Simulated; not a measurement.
**ZrCl₅ and its competing phases**

The calculation used an electronic-structure code, DFT PBE, scalar-relativistic, plane waves, PAW. Settings: cutoff 420 eV, Γ-centred meshes spaced at most about 0.3 Å⁻¹, and about 0.25 Å⁻¹ or finer for metals (2π included), Gaussian smearing. Spin is collinear in cells that carry moments; the others ran without spin or lost their moments.

Formation energies are uncorrected and refer to the elements' standard structures at the same level (Cl₂ as a molecule).

Temperature and zero-point effects are left out. No dispersion correction is applied, so the spacing and binding between layers, chains or molecules are poorly described (ZrCl4 P2/c). Another magnetic order may lie lower.

The competitors are the elements and 4 reference phases of this chemical system (from databases or known types: ZrCl, ZrCl2, ZrCl3, ZrCl4), relaxed at the same level; other known phases may be missing.

The candidate was reached from: random cell.

```xyz
6
Lattice="4.9196 0.0000 0.0000 -2.4598 4.2605 0.0000 0.0000 0.0000 6.2902" Properties=species:S:1:pos:R:3 pbc="T T T"
Zr    0.0000    0.0000    3.1451
Cl    0.0000    2.8403    0.0000
Cl    2.4598    1.4202    0.0000
Cl    0.0000    2.8403    3.1451
Cl    2.4598    1.4202    3.1451
Cl    0.0000    0.0000    0.0000
```

Problem. Into what would it decompose?

Solution. Its formation energy is -0.320 eV/atom. The lowest competing mixture at this composition is this:

```json
{"phase": "Cl₂ gas", "space group": "-", "source": "element", "share of atoms": "0.1667", "ΔE_f (eV/atom)": "0.000"}
{"phase": "ZrCl4", "space group": "P2/c (No. 13)", "source": "Materials Project", "share of atoms": "0.8333", "ΔE_f (eV/atom)": "-1.868"}
```

The mixture lies at -1.557 eV/atom, and the candidate lies 1.24 eV/atom above it. The candidate matches no cell in the subsets of the Crystallography Open Database and the Materials Project at hand. Such a cell could exist only far from equilibrium. It carries parallel moments up to 0.7 μB.
